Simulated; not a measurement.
How far is this BeCd2Te3 from the hull?

These are results of an electronic-structure code, DFT PBE, scalar-relativistic, plane waves, PAW, not measurements. All cells share a 420 eV cutoff and Γ-centred k meshes spaced at most about 0.3 Å⁻¹ (about 0.25 or finer for metals, 2π included). No spin polarisation.

The zero of energy is the elements' standard structures at the same level; no fitted shifts are applied.

Temperature and zero-point effects are left out. Spin–orbit coupling, which can matter for Te, is left out. The reference form of Te is held partly by dispersion forces, which this level lacks.

The competitors are the elements and 3 reference phases of this chemical system (from databases or known types: BeTe, CdTe, CdTe2), relaxed at the same level; other known phases may be missing.

The candidate was reached from: random cell.

```cif
data_structure
_symmetry_space_group_name_H-M 'P6/mmm'
_symmetry_Int_Tables_number 191
_cell_length_a 5.2574
_cell_length_b 5.2574
_cell_length_c 10.1115
_cell_angle_alpha 90.000
_cell_angle_beta 90.000
_cell_angle_gamma 120.000
_cell_volume 242.04
loop_
_atom_site_label
_atom_site_type_symbol
_atom_site_symmetry_multiplicity
_atom_site_Wyckoff_symbol
_atom_site_fract_x
_atom_site_fract_y
_atom_site_fract_z
_atom_site_occupancy
Be1 Be 1 a 0.00000 0.00000 0.00000 1
Cd1 Cd 2 e 0.00000 0.00000 0.76656 1
Te1 Te 2 c 0.33333 0.66667 0.00000 1
Te2 Te 1 b 0.00000 0.00000 0.50000 1
```

The lowest competing mixture at this composition:

| phase | space group | source | share of atoms | ΔE_f (eV/atom) |
| --- | --- | --- | --- | --- |
| BeTe | F-43m (No. 216) | COD | 0.3333 | -0.361 |
| CdTe | F-43m (No. 216) | COD | 0.6667 | -0.464 |

Q: What are the hull's energy here, the candidate's formation energy and its margin?

A: The hull lies at -0.430 eV/atom, the weighted sum of the last column. The candidate has 0.478 eV/atom, which is 0.91 eV/atom above it. The candidate matches no cell in the subsets of the Crystallography Open Database and the Materials Project at hand. A phase this far over the hull is unlikely to be made. It holds Te–Te nets (shortest 3.04 Å).
